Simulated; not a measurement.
BeTe:
```
CELL_PARAMETERS angstrom
      3.80127     0.00000     0.00000
     -1.90064     3.29200     0.00000
      0.00000     0.00000     5.97750
ATOMIC_POSITIONS crystal
  Be 0.00000 0.00000 0.00000
  Be 0.00000 0.00000 0.50000
  Te 0.33333 0.66667 0.25000
  Te 0.66667 0.33333 0.75000
```

Relaxed with PBEsol. Special points in fractions of this cell's reciprocal vectors: Γ (0.000, 0.000, 0.000); M (0.500, 0.000, 0.000); K (0.333, 0.333, 0.000); A (0.000, 0.000, 0.500); L (0.500, 0.000, 0.500); H (0.333, 0.333, 0.500).

Question: List the band energies nearest the Fermi level at these points for plane-wave PAW PBEsol.

Answer: In eV from the Fermi level; about four levels below and three above (degenerate sets whole), none deeper than 8.9 eV; points with the same levels are listed once.

```csv
k,below,above
Γ,-0.72 -0.72 -0.48 -0.48,0.42 2.32 2.58
M,-4.55 -3.30 -2.92 -0.25,1.58 2.31 2.31
K,-3.98 -3.98 -3.46 -3.46 -0.68,6.02 6.42 6.53 6.53
A,-0.51 -0.51 -0.51 -0.51,2.70 2.70 3.43 3.43 3.43 3.43
L,-2.29 -2.29 -2.00 -2.00,1.38 1.38 3.10 3.10
H,-5.55 -5.55 -0.32 -0.32,2.23 2.23 2.66 2.66
```

Space group P6_3/mmc (NiAs type). This is a known high-pressure phase of the composition, computed here at zero pressure and temperature. Symmetry was held in the PBEsol relaxation. At this level the phase is dynamically unstable (imaginary phonons). Spin–orbit coupling is left out wherever it is not named.

Potentials: the earlier of the program's two PAW sets. The files were generated under PBE; for other functionals the program regenerates the frozen cores, and for LDA and PBEsol the local potential too.
